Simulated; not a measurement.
Zr3Si2 (space group P4/mbm)

```
CELL_PARAMETERS angstrom
      7.06042     0.00000     0.00000
      0.00000     7.06042     0.00000
      0.00000     0.00000     3.65123
ATOMIC_POSITIONS crystal
  Zr 0.17444 0.67444 0.50000
  Zr 0.82556 0.32556 0.50000
  Zr 0.32556 0.17444 0.50000
  Zr 0.67444 0.82556 0.50000
  Zr 0.00000 0.00000 0.00000
  Zr 0.50000 0.50000 0.00000
  Si 0.62238 0.12238 0.00000
  Si 0.37762 0.87762 0.00000
  Si 0.87762 0.62238 0.00000
  Si 0.12238 0.37762 0.00000
```

The slice is a (010) plane (indices of the conventional cell) through the point (0.378, 0.878, 0.000) (fractional), spanned by u = [001] and v = [100] in vectors of this cell: u (3.65 Å) and v (7.06 Å, at 90° to u). It covers one period; positions are fractions (u, v).

The numbers are results of PBEsol (plane waves to 420 eV, PAW, scalar-relativistic), not measurements. k mesh 7×7×13. Inside the PAW spheres the values are not all-electron values, and peaks at nuclei hang on which shells count as valence. This structure of Zr3Si2 comes from the Materials Project and wasn't matched to a measured cell, so whether it has been observed is unchecked. Zr3Si2 is run without spin polarisation. Zr3Si2 was relaxed with its symmetry unable to fall.

Task: Predict the map of the electrostatic potential energy of an electron, from the cell's mean on the slice.

Result: 
```
|xxxx+%@%+xxx|
|xxx:*%%%*:xx|
|xx.+#####+.x|
|-=*##***##*=|
|++*##***##*+|
|.:=*******=:|
|   =*###*=  |
|xx :*%%%*: x|
|xx :*@@@*: x|
|xx -#@@@#- x|
|   =#%@%#=  |
|.:=+*****+=:|
|+**+-. .-+**|
|%#*: xxx :*#|
|@%= xxxxx =%|
|%#- xxxxx -#|
|%#:xxxxxxx:#|
|%#- xxxxx -#|
|##= xxxxx =#|
|===:  x  :==|
|xx -=-:-=- x|
|xxx.*###*.xx|
|xxxx+%@%+xxx|
|xxxx+%@%+xxx|
```
Scale: ten equal steps from 3.00 (start of ' ') to 11.99 (end of '@'), in the order ' .:-=+*#%@'. Values: electrostatic potential energy of an electron, from the cell's mean, in eV. The map has 12 points along u (one character each, u = 0 at the left) and 24 along v (v = 0 in the bottom row). Points within 1 Å of a nucleus are blanked (x), as the pseudised field means little there. Values under 3 eV are set to 3. The zero, the cell's mean, hangs on the PAW cores.
